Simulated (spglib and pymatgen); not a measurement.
Total pair distribution g(r) of the ideal crystal, all pairs weighted alike, broadened by a Gaussian of σ = 0.08 Å:

(r (Å), g(r)): (2.0, 0.00); (2.1, 0.03); (2.2, 0.78); (2.3, 4.30); (2.4, 5.14); (2.5, 1.32); (2.6, 0.07); (2.7, 0.00); (2.8, 0.00); (2.9, 0.00); (3.0, 0.00); (3.1, 0.00); (3.2, 0.00); (3.3, 0.00); (3.4, 0.00); (3.5, 0.00); (3.6, 0.03); (3.7, 0.87); (3.8, 4.85); (3.9, 5.89); (4.0, 1.57); (4.1, 0.09); (4.2, 0.00); (4.3, 0.07); (4.4, 1.20); (4.5, 4.13); (4.6, 3.06); (4.7, 0.48); (4.8, 0.02); (4.9, 0.00); (5.0, 0.00); (5.1, 0.00); (5.2, 0.01); (5.3, 0.21); (5.4, 1.31); (5.5, 1.82); (5.6, 0.58); (5.7, 0.07); (5.8, 0.43); (5.9, 2.02); (6.0, 2.17)

Problem. Which structure gives this pair distribution?
A) ZnS, P3m1 (No. 156), a = b = 3.8079 Å, c = 49.8181 Å, α = β = 90.00°, γ = 120.00°
B) ZnS, R3m, hexagonal axes (No. 160), a = b = 3.8755 Å, c = 169.5127 Å, α = β = 90.00°, γ = 120.00°
C) ZnS, P3m1 (No. 156), a = b = 3.8069 Å, c = 49.8389 Å, α = β = 90.00°, γ = 120.00°
D) ZnS, P3m1 (No. 156), a = b = 3.8073 Å, c = 49.8454 Å, α = β = 90.00°, γ = 120.00°

Solution. B, ZnS, R3m, hexagonal axes (No. 160), a = b = 3.8755 Å, c = 169.5127 Å, α = β = 90.00°, γ = 120.00°

Other candidates: ZnS, DFT-relaxed, Materials Project mp-555779; ZnS, DFT-relaxed, Materials Project mp-556775; ZnS, DFT-relaxed, Materials Project mp-556950.

Coordinates from mp-1198139 of the Materials Project (computed, not measured). Analysis: spglib and pymatgen, 0.01 Å.
